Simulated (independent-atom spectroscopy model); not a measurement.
Photon attenuation of LaSb₂Pd

Material: LaSb₂Pd, density 7.79 g/cm³ (from a DFT-relaxed cell). Calculated by the mixture rule from the Elam, Ravel and Sieber tables (narrow beam).

Input settings:

```yaml
task: "attenuation"
elements: ["La", "Sb", "Pd"]
counts: [1, 2, 1]
density: 7.79   # g/cm^3
photon_energy: [5, 8.048, 20.6, 30, 50, 59.54, 80, 150, 404.0, 562.0]   # keV
```

| hν (keV) | μ/ρ (cm²/g) | half-value layer (mm) | photo (%) | coherent (%) | incoherent (%) |
| --- | --- | --- | --- | --- | --- |
| 5 | 664.5 | 0.00134 | 99.3 | 0.7 | 0.0 |
| 8.048 | 270.9 | 0.00328 | 98.8 | 1.2 | 0.0 |
| 20.6 | 22.03 | 0.0404 | 94.1 | 5.5 | 0.4 |
| 30 | 14.33 | 0.0621 | 94.3 | 5.0 | 0.7 |
| 50 | 11.62 | 0.0766 | 96.2 | 2.9 | 0.9 |
| 59.54 | 7.295 | 0.122 | 95.0 | 3.4 | 1.5 |
| 80 | 3.309 | 0.269 | 92.0 | 4.6 | 3.4 |
| 150 | 0.6624 | 1.34 | 76.7 | 7.6 | 15.7 |
| 404 | 0.1181 | 7.54 | 27.2 | 6.6 | 66.2 |
| 562 | 0.08679 | 10.3 | 16.0 | 4.7 | 79.2 |
